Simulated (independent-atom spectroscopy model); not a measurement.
Calculated: angle-resolved photoelectron peak ratio of a uniform film on a substrate, with effective attenuation lengths from TPP-2M inelastic mean free paths (nominal band gaps) corrected for elastic scattering by the single-scattering albedo, Dirac-Hartree-Slater cross sections, magic-angle geometry in the dipole approximation. Angles are from the surface normal. Film Ru (12.3 g/cm³) on Si (2.33 g/cm³), photon energy 5414.7 eV, peaks Ru 2p3/2 (film) and Si 1s (substrate).

Attenuation lengths: 2.43 nm for the film peak in the film, 3.25 nm for the substrate peak in the film and 6.42 nm in the substrate.

Q: The model is R = R∞·[1 − exp(−d/(L_f cos θ))]/exp(−d/(L_s cos θ)), with L_f and L_s the lengths of the film and substrate peaks in the film, and R∞ = 2.201 the ratio of the two bulk signals. How thick is the film?

```tsv
emission angle (°)	film/substrate ratio
0	3.05
10	3.11
20	3.32
30	3.72
40	4.44
45	5.00
50	5.81
55	7.01
```

A: d = 2.5 nm. At normal emission 1 − exp(−d/L_f) = 0.643 and exp(−d/L_s) = 0.464, which gives R ≈ 3.05.
